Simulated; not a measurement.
B2O3:
```yaml
crystal:
  lattice:
    - [4.40490, 0.00000, 0.00000]
    - [-2.20245, 3.81476, 0.00000]
    - [0.00000, 0.00000, 8.89626]
  atoms:
    - { symbol: B, position: [0.78403, 0.59499, 0.77608] }
    - { symbol: B, position: [0.40501, 0.18904, 0.10941] }
    - { symbol: B, position: [0.81096, 0.21597, 0.44275] }
    - { symbol: B, position: [0.59499, 0.78403, 0.22392] }
    - { symbol: B, position: [0.18904, 0.40501, 0.89059] }
    - { symbol: B, position: [0.21597, 0.81096, 0.55725] }
    - { symbol: O, position: [0.11971, 0.53032, 0.46251] }
    - { symbol: O, position: [0.46968, 0.58939, 0.79585] }
    - { symbol: O, position: [0.41061, 0.88029, 0.12918] }
    - { symbol: O, position: [0.53032, 0.11971, 0.53749] }
    - { symbol: O, position: [0.58939, 0.46968, 0.20415] }
    - { symbol: O, position: [0.88029, 0.41061, 0.87082] }
    - { symbol: O, position: [0.00000, 0.81687, 0.66667] }
    - { symbol: O, position: [0.18313, 0.18313, 0.00000] }
    - { symbol: O, position: [0.81687, 0.00000, 0.33333] }
```

Relaxed with DFT-PBE with PAW potentials. Indices refer to the conventional cell of P3_121, a = 4.4049 Å, b = 4.4049 Å, c = 8.8963 Å, α = 90.00°, β = 90.00°, γ = 120.00°.

**Question.** Simulate the powder diffraction pattern (Cu Kα, λ = 1.54184 Å; lines above 1 %) up to 2θ = 90°.

**Answer.** Simulated powder pattern, Cu Kα, λ = 1.54184 Å (kinematic, ideal powder, no thermal factors, no anomalous dispersion; the 30 strongest lines at most, above 1 %, up to 2θ = 90°):

```tsv
2θ (°)	d (Å)	I/Imax (%)	hkl
23.32	3.815	2.2	(1 0 -1 0)
25.40	3.506	62	(0 1 -1 1)+(1 0 -1 1)
30.14	2.965	7.7	(0003)
30.88	2.896	100	(0 1 -1 2)+(1 0 -1 2)
38.45	2.341	32	(0 1 -1 3)+(1 0 -1 3)
42.27	2.138	34	(1 1 -2 1)
45.98	1.974	8.9	(1 1 -2 2)
47.31	1.921	5.3	(0 1 -1 4)+(1 0 -1 4)
48.83	1.865	3.2	(2 0 -2 1)+(0 2 -2 1)
51.70	1.768	3.2	(1 1 -2 3)
52.18	1.753	9.3	(2 0 -2 2)+(0 2 -2 2)
57.12	1.612	7.4	(0 1 -1 5)+(1 0 -1 5)
57.44	1.604	4.1	(0 2 -2 3)+(2 0 -2 3)
64.34	1.448	8.1	(0 2 -2 4)+(2 0 -2 4)
64.64	1.442	3.2	(2 1 -3 0)
65.59	1.423	5.8	(1 2 -3 1)+(2 1 -3 1)
67.70	1.384	3.3	(1 1 -2 5)
67.81	1.382	1.3	(1 0 -1 6)
68.40	1.372	1.0	(2 1 -3 2)+(1 2 -3 2)
72.67	1.301	1.8	(2 0 -2 5)+(0 2 -2 5)
72.96	1.297	2.8	(1 2 -3 3)+(2 1 -3 3)
74.64	1.272	2.3	(3 0 -3 0)
78.18	1.223	2.8	(3 0 -3 2)+(0 3 -3 2)
79.17	1.210	5.8	(2 1 -3 4)+(1 2 -3 4)
79.49	1.206	3.0	(1 0 -1 7)+(0 1 -1 7)
82.55	1.169	3.9	(0 3 -3 3)+(3 0 -3 3)
86.97	1.120	3.1	(1 2 -3 5)+(2 1 -3 5)
88.59	1.104	1.1	(3 0 -3 4)+(0 3 -3 4)
```

The first step of the workflow began from a Materials Project structure, measured or hypothetical; the Crystallography Open Database files this formula in space group No. 152, but the cells were not matched. Its standing as an ambient phase is unchecked. The cell was relaxed with PBE under the symmetry of its start; whether a distortion lowers the energy is not shown.

Potentials: the later of the program's two PAW sets.
